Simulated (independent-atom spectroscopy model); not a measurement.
**X-ray reflectivity of In / La₂O₃ / GaAs**

Calculated: specular X-ray reflectivity by Parratt recursion with Névot-Croce roughness and Henke factors; no beam divergence or background; θ is the grazing angle of incidence, not 2θ. Photon energy 17479.3 eV; layers from the top.

| layer | density (g/cm³) | thickness (nm) | roughness of its top (nm) |
| --- | --- | --- | --- |
| In | 6.64 | 21.2 | 0.91 |
| La₂O₃ | 5.86 | 9.22 | 0.15 |
| GaAs | 5.32 | substrate | 0.43 |

(θ (°), log₁₀ R): (0.060, -0.01), (0.070, -0.01), (0.080, -0.01), (0.090, -0.02), (0.100, -0.02), (0.110, -0.02), (0.120, -0.03), (0.130, -0.04), (0.140, -0.05), (0.150, -0.09), (0.160, -0.27), (0.170, -0.66), (0.180, -1.06), (0.190, -1.26), (0.200, -1.32), (0.210, -1.37), (0.220, -1.48), (0.230, -1.69), (0.240, -1.97), (0.250, -2.15), (0.260, -2.14), (0.270, -2.09), (0.280, -2.11), (0.290, -2.23), (0.300, -2.41), (0.310, -2.61), (0.320, -2.76), (0.330, -2.81), (0.340, -2.82), (0.350, -2.84), (0.360, -2.87), (0.370, -2.92), (0.380, -2.99), (0.390, -3.10), (0.400, -3.29), (0.410, -3.51), (0.420, -3.65), (0.430, -3.58), (0.440, -3.47), (0.450, -3.41), (0.460, -3.45), (0.470, -3.59), (0.480, -3.83), (0.490, -4.12), (0.500, -4.30), (0.510, -4.23), (0.520, -4.11), (0.530, -4.06), (0.540, -4.07), (0.550, -4.14)

The reflectivity stays below one half from 0.17° on. Away from its ends the grid shows 3 minima deeper than 0.02 in log₁₀ R, and log₁₀ R is -4.1 at 0.55°.
